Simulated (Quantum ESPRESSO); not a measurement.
# Band energies of GaAlN2

```xyz
4
Lattice="3.1430 0.0000 0.0000 0.0000 3.1430 0.0000 0.0000 0.0000 4.4239" Properties=species:S:1:pos:R:3 pbc="T T T"
N      1.5715     0.0000     3.2717
N      0.0000     1.5715     1.1522
Al     1.5715     1.5715     2.2119
Ga     0.0000     0.0000     0.0000
```

norm-conserving PBE (Quantum ESPRESSO, 84 Ry, no spin-orbit coupling); path ΓXMΓZRAZ,XR,MA; energies in eV from the valence-band maximum.

```csv
k (1/Å),point,band 9,band 10,band 11,band 12,band 13,band 14,band 15,band 16
0.00,Γ,-2.32,-2.32,-0.21,0.00,0.00,2.86,3.58,7.65
0.44,,-3.82,-2.07,-1.94,-0.75,-0.11,4.48,5.05,8.66
1.00,X,-4.43,-2.91,-2.85,-0.98,-0.68,7.12,7.19,8.06
1.55,,-4.49,-2.54,-2.52,-2.17,-2.16,4.76,4.94,7.44
2.00,M,-4.94,-2.25,-2.25,-2.24,-2.24,3.35,3.35,6.42
2.50,,-4.00,-3.17,-3.04,-1.72,-1.68,4.67,5.46,7.52
3.01,,-3.01,-2.90,-1.52,-0.60,-0.48,4.43,4.96,8.62
3.41,Γ,-2.32,-2.32,-0.21,0.00,0.00,2.86,3.58,7.65
4.00,,-2.32,-1.66,-1.66,-0.86,-0.86,5.02,5.27,8.08
4.12,Z,-2.54,-1.55,-1.55,-0.99,-0.99,5.27,5.39,8.00
4.52,,-4.03,-1.35,-1.28,-1.03,-0.85,5.78,6.21,8.22
4.92,,-5.88,-1.02,-0.94,-0.67,-0.60,5.40,6.64,8.89
5.12,R,-6.16,-0.96,-0.86,-0.60,-0.56,5.24,6.60,9.18
5.42,,-5.90,-1.71,-1.62,-1.05,-0.85,6.18,7.29,7.84
5.92,,-4.59,-3.95,-3.47,-2.63,-2.49,6.29,6.35,8.56
6.12,A,-4.34,-3.92,-3.24,-3.20,-3.20,6.21,6.21,8.88
6.31,,-4.54,-3.98,-3.59,-2.67,-2.49,6.30,6.31,8.62
6.78,,-4.66,-3.06,-2.99,-1.00,-0.71,7.12,7.44,7.54
7.25,,-3.23,-1.84,-1.51,-1.05,-0.75,5.74,5.94,8.13
7.54,Z,-2.54,-1.55,-1.55,-0.99,-0.99,5.27,5.39,8.00
7.54,X,-4.43,-2.91,-2.85,-0.98,-0.68,7.12,7.19,8.06
8.04,,-5.93,-1.15,-0.98,-0.96,-0.58,5.57,6.81,8.80
8.25,R,-6.16,-0.96,-0.86,-0.60,-0.56,5.24,6.60,9.18
8.25,M,-4.94,-2.25,-2.25,-2.24,-2.24,3.35,3.35,6.42
8.45,,-4.86,-2.53,-2.46,-2.46,-2.41,3.81,3.81,6.83
8.96,A,-4.34,-3.92,-3.24,-3.20,-3.20,6.21,6.21,8.88
```

The PBE gap is direct, 2.86 eV at Γ.

Spin-orbit splittings are left out.

Geometry relaxed with PBEsol.

The structure is a Materials Project entry; no match was found in the copy of COD used, and its stability was not checked.
